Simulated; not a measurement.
RbTbS₂:
```xyz
4
Lattice="2.0435 1.1798 7.6485 -2.0435 1.1798 7.6485 0.0000 -2.3597 7.6485" Properties=species:S:1:pos:R:3 pbc="T T T"
Tb     0.0000     0.0000    11.4727
S      0.0000     0.0000     5.2976
S      0.0000     0.0000    17.6478
Rb     0.0000     0.0000     0.0000
```
Starting moments (μB, in the order of the atoms Tb S S Rb): 5.9 0.0 0.0 0.0.

Relaxed with r²SCAN. Special points in fractions of this cell's reciprocal vectors: Γ (0.000, 0.000, 0.000); T (0.500, 0.500, 0.500); H2 (0.817, 0.183, 0.500); H0 (0.500, -0.183, 0.183); L (0.500, 0.000, 0.000); S0 (0.341, -0.341, 0.000); S2 (0.659, 0.000, 0.341); F (0.500, 0.000, 0.500).

Problem. List the band energies nearest the valence-band maximum at these points for r²SCAN in a plane-wave PAW code.

Solution. In eV from the valence-band maximum; about four levels below and three above (degenerate sets whole), none deeper than 8.9 eV; points with the same levels are listed once.

```csv
k,below,above
Γ ↑,-2.53 -2.53 -0.95 -0.71 -0.71,3.05 3.08 3.08
T ↑,-2.49 -2.49 -1.67 -0.81 -0.81,3.14 3.14 3.42
H2 ↑,-2.73 -2.01 -2.00 -1.83,3.24 4.02 4.29
L ↑,-2.26 -2.08 -1.77 -1.51,2.28 4.10 4.72
S0 ↑,-2.75 -2.02 -2.00 -1.82,3.27 4.12 4.19
F ↑,-2.34 -2.34 -1.40 -1.38,1.83 4.56 4.87
Γ ↓,-1.29 -1.06 -1.06 -0.06,1.66 1.68 1.68
T ↓,-1.95 -1.13 -1.13 -0.06,1.54 1.66 1.66
H2 ↓,-1.96 -1.95 -1.79 0.00,1.30 1.30 1.35
L ↓,-1.98 -1.87 -1.60 -0.01,1.29 1.37 1.42
S0 ↓,-1.98 -1.96 -1.78 0.00,1.30 1.30 1.34
F ↓,-2.20 -1.50 -1.49 -0.01,1.30 1.40 1.43
```

Space group R-3m. The workflow started from an entry of the Crystallography Open Database (COD, 293 K). Its standing as an ambient phase is unchecked. Symmetry was held in the r²SCAN relaxation; whether a distortion lowers the energy is not shown. Magnetic state: ferromagnetic, the only order run, not a proven ground state. The cell computed holds one magnetic atom, so no antiferromagnetic order was within reach. The 4f shell is in the valence, and the state reached may lie above the lowest one. Other orbital occupations within this spin state were not tried. No Hubbard U is applied. Scalar-relativistic: spin–orbit coupling is off unless named, which matters more the heavier the elements.

Potentials: the later of the program's two PAW sets.
